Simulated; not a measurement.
## YOF: vacancy hop by nudged elastic band

The input file (plane waves):

```yaml
crystal:
  lattice:
    - [7.59167815, 0.0, 0.0]
    - [-3.79583908, 6.57458614, -1.7e-07]
    - [-1.89791954, 1.09576452, 6.29474297]
  atoms:
    - { symbol: "Y", position: [0.11472586, 0.37328753, 0.72664446] }
    - { symbol: "Y", position: [0.38160621, 0.11747159, 0.27250298] }
    - { symbol: F, position: [0.18181732, 0.30829656, 0.11546198] }
    - { symbol: F, position: [0.31383622, 0.18205481, 0.89141425] }
    - { symbol: O, position: [0.05399847, 0.44349485, 0.34977958] }
    - { symbol: O, position: [0.44029686, 0.05695764, 0.64740437] }
    - { symbol: "Y", position: [0.11661011, 0.87824523, 0.72874877] }
    - { symbol: "Y", position: [0.37949417, 0.62142371, 0.28016137] }
    - { symbol: F, position: [0.1801758, 0.81181595, 0.11687138] }
    - { symbol: F, position: [0.31591478, 0.6869342, 0.88247487] }
    - { symbol: O, position: [0.05974981, 0.94025466, 0.35319921] }
    - { symbol: O, position: [0.43940493, 0.56045824, 0.64812509] }
    - { symbol: "Y", position: [0.62402437, 0.37736175, 0.72698162] }
    - { symbol: "Y", position: [0.88257625, 0.1237308, 0.27723555] }
    - { symbol: F, position: [0.68728128, 0.31472714, 0.11531988] }
    - { symbol: F, position: [0.81167489, 0.18106617, 0.88610757] }
    - { symbol: O, position: [0.5629579, 0.44641258, 0.35383275] }
    - { symbol: O, position: [0.93493292, 0.05189954, 0.65360485] }
    - { symbol: "Y", position: [0.62226717, 0.87572188, 0.72244799] }
    - { symbol: "Y", position: [0.88026285, 0.62119792, 0.27731398] }
    - { symbol: F, position: [0.81380784, 0.68453381, 0.8848291] }
    - { symbol: O, position: [0.56278545, 0.94122322, 0.3503631] }
    - { symbol: O, position: [0.9412117, 0.55729015, 0.6522519] }
kpoints:
  mp_grid: { grid: [2, 2, 2] }
magnetization:
  spin_polarized: false
scf:
  occupations: { method: fermi_dirac, width: 0.05 }
hamiltonian:
  pseudopotentials: { kind: paw }
  xc: pbe
basis:
  ecutwfc: 420
neb:
  images: 3
  relax_end_points: true
  climbing: true
  f_tol: 0.05
  max_iterations: 40
  order_check: false
  final_atoms:
    - { symbol: "Y", position: [0.11472586, 0.37328753, 0.72664446] }
    - { symbol: "Y", position: [0.38160621, 0.11747159, 0.27250298] }
    - { symbol: F, position: [0.18181732, 0.30829656, 0.11546198] }
    - { symbol: F, position: [0.31383622, 0.18205481, 0.89141425] }
    - { symbol: O, position: [0.05399847, 0.44349485, 0.34977958] }
    - { symbol: O, position: [0.44029686, 0.05695764, 0.64740437] }
    - { symbol: "Y", position: [0.11661011, 0.87824523, 0.72874877] }
    - { symbol: "Y", position: [0.37949417, 0.62142371, 0.28016137] }
    - { symbol: F, position: [0.1801758, 0.81181595, 0.11687138] }
    - { symbol: F, position: [0.31591478, 0.6869342, 0.88247487] }
    - { symbol: O, position: [0.05974981, 0.94025466, 0.35319921] }
    - { symbol: O, position: [0.43940493, 0.56045824, 0.64812509] }
    - { symbol: "Y", position: [0.62402437, 0.37736175, 0.72698162] }
    - { symbol: "Y", position: [0.88257625, 0.1237308, 0.27723555] }
    - { symbol: F, position: [0.68728128, 0.31472714, 0.11531988] }
    - { symbol: F, position: [0.81167489, 0.18106617, 0.88610757] }
    - { symbol: O, position: [0.5629579, 0.44641258, 0.35383275] }
    - { symbol: O, position: [0.93493292, 0.05189954, 0.65360485] }
    - { symbol: "Y", position: [0.62226717, 0.87572188, 0.72244799] }
    - { symbol: "Y", position: [0.88026285, 0.62119792, 0.27731398] }
    - { symbol: F, position: [0.6865813, 0.80955734, 1.11546701] }
    - { symbol: O, position: [0.56278545, 0.94122322, 0.3503631] }
    - { symbol: O, position: [0.9412117, 0.55729015, 0.6522519] }
```

The command:

```bash
dft run input.yaml --threads 4 --pin off --max-ram 8192MiB --backend cpu --events-out ev --progress --plain --runs-dir out
```

Origin of the cell: a database entry, scaled a little.

The cell is 2×2×1 cells of YOF with one F taken out; atom 21 (F) hops into the empty site, 2.61 Å away before the end points are relaxed. All atoms were shaken by about 0.02 Å first.

Output (shortened):

```
Warning: neb: disabling space-group detection — the band's intermediate images generally break the endpoint symmetry, so no spatial operation reduces the k-mesh or symmetrises the density, ex […]
Pseudopotentials: kind: paw
Pseudopotential: Y, paw, valence charge 11, recommended cutoff 420 eV (normal), Y.paw
Pseudopotential: F, paw, valence charge 7, recommended cutoff 420 eV (normal), F.paw
Pseudopotential: O, paw, valence charge 6, recommended cutoff 420 eV (normal), O.paw
Functional definition: PBE
  exchange = pbe_x(kappa = kappa, mu = beta*pi^2/3)
  correlation = pbe_c(beta = beta)
parallel-image band execution: 3 concurrent image workers
NEB image 0
Crystal: 23 atoms, lattice volume = 314.184 Å³
Basis set: ecut = 420 eV, 6147 PW (Γ), exchange–correlation on 108×108×90 points (8 copies of the dense FFT grid, shifted against one another)
[… 9 lines left out …]
Initial density: superposition of atomic densities (neutral atoms: chi_scale 0, normalization atom), corrected by the library's trained network
Functional: x = pbe(κ = 0.804, μ = 0.219515), c = pbe(β = 0.066725)
SCF iter   1: F=—  HF=-41034.235679 eV  Δρ=6.78e-3  dr2=5.18e-1  defer=22
SCF iter   2: F=—  HF=-41034.159656 eV  Δρ=1.04e-2  dr2=3.57e-1  defer=121
SCF iter   3: F=—  HF=-41034.127800 eV  Δρ=7.30e-3  dr2=1.86e-1  defer=121
[… 9 lines left out …]
SCF iter  13: F=—  HF=-41034.092836 eV  Δρ=1.43e-5  dr2=6.52e-7  defer=113
SCF iter  14: F=—  HF=-41034.092836 eV  Δρ=7.74e-6  dr2=1.68e-7  defer=113
SCF iter  15: F=-41034.092836 eV  HF=-41034.092836 eV  Δρ=4.24e-6  dr2=4.97e-8
NEB iter   1: max|band force component| = 1.943e0 eV/Å  barrier→ = 0.9276 eV  barrier← = 0.9276 eV  Δτ_max = 0.1542 Å  (76 SCF iters)
NEB iter   2: max|band force component| = 5.208e-1 eV/Å  barrier→ = 0.5002 eV  barrier← = 0.5002 eV  Δτ_max = 0.0453 Å  (39 SCF iters)
NEB iter   3: max|band force component| = 1.619e-1 eV/Å  barrier→ = 0.4301 eV  barrier← = 0.4301 eV  CI = image 2  Δτ_max = 0.0355 Å  (38 SCF iters)
NEB iter   4: max|band force component| = 1.248e-1 eV/Å  barrier→ = 0.3983 eV  barrier← = 0.3983 eV  CI = image 2  Δτ_max = 0.0504 Å  (36 SCF iters)
NEB iter   5: max|band force component| = 7.049e-2 eV/Å  barrier→ = 0.3903 eV  barrier← = 0.3903 eV  CI = image 2  Δτ_max = 0.0067 Å  (37 SCF iters)
NEB iter   6: max|band force component| = 2.858e-2 eV/Å  barrier→ = 0.3885 eV  barrier← = 0.3885 eV  CI = image 2  Δτ_max = 0.0000 Å  (28 SCF iters)
--- NEB band (5 images, 6 band iterations, 254 SCF iterations, 113 more in tests of the images' electronic states and relaxations of end points) ---
  forward barrier  = 0.388463 eV
  backward barrier = 0.388471 eV
  lagrangian_above_aufbau_ev (what the smearing adds, to first order; not taken off the barriers): saddle image -0.024369 eV, end points -0.013965 and -0.013966 eV
  climbing image's point = of an order that was not read
  energies are F+E_penalty+E_count in eV, relative to image 0
  image     s (Å)  Δ vs image 0  max|band force component| (eV/Å)
      0    0.0000      0.000000                                 —
      1    0.6656      0.253179                          2.830e-2
  *   2    1.3312      0.388463                          1.739e-2
      3    1.9964      0.253580                          2.858e-2
      4    2.6614     -0.000008                                 —
```

The converged band:

```
image  path over all atoms (Å)  ΔF (eV)   F x     y  z (Å)
    0                     0.00    0.000  1.83  5.51   5.65
    1                     0.67    0.253  1.40  5.76   5.95
    2                     1.33    0.388  0.95  6.02   6.30
    3                     2.00    0.254  0.49  6.28   6.65
    4                     2.66    0.000  0.06  6.53   6.95
```

Highest image (2), forces in eV/Å:

```xyz
23
Lattice="7.592 0.000 0.000 -3.796 6.575 0.000 -1.898 1.096 6.295" Properties=species:S:1:pos:R:3:forces:R:3 pbc="T T T" image=2
Y    -1.882    3.270    4.619    0.017   -0.010   -0.002
Y     1.880    1.098    1.692   -0.017    0.010    0.002
F    -0.046    2.210    0.667   -0.005    0.003    0.004
F     0.044    2.158    5.643    0.005   -0.003   -0.004
O    -1.895    3.277    2.373    0.011   -0.006    0.006
O     1.893    1.090    3.938   -0.011    0.007   -0.006
Y    -3.785    6.594    4.546   -0.006    0.002    0.002
Y    -0.013    4.348    1.764    0.006   -0.002   -0.002
F    -2.039    5.319    0.587    0.005   -0.004    0.000
F    -1.759    5.623    5.723   -0.005    0.004    0.000
O    -3.781    6.595    2.272   -0.009    0.003   -0.006
O    -0.017    4.347    4.039    0.009   -0.003    0.006
Y     1.879    3.256    4.546   -0.005    0.004    0.002
Y     5.710    1.112    1.764    0.005   -0.004   -0.002
F     3.856    2.381    0.587    0.007   -0.002    0.000
F     3.733    1.986    5.723   -0.006    0.003    0.000
O     1.880    3.251    2.272   -0.007    0.007   -0.006
O     5.709    1.116    4.039    0.007   -0.006    0.006
Y    -0.004    6.569    4.427    0.006   -0.003    0.000
Y     3.798    4.374    1.883   -0.006    0.004    0.000
F     0.948    6.019    6.302    0.000    0.000    0.000
O    -0.017    6.576    2.108    0.005   -0.003   -0.002
O     3.811    4.366    4.202   -0.004    0.003    0.002
```

Barrier of this path: 0.39 eV forwards, 0.39 eV backwards, after 6 band iterations.

Caveats: no moments, though an odd count or open d shells may carry them; the k mesh is coarse if the cell is a metal; a small cell with a neutral vacancy and no spin, whose shape can make like sites unlike; the cell is held at a rescaled volume, and strain moves barriers; the hop was drawn among near neighbours and need not be the easiest path; few images and a loose tolerance, and neither the top nor the ends were tested for their order.

It ran for 3.2 min on 4 threads of Arm Neoverse V2, with other jobs on the host, peak memory 1.7 GiB, from the program's own first density.
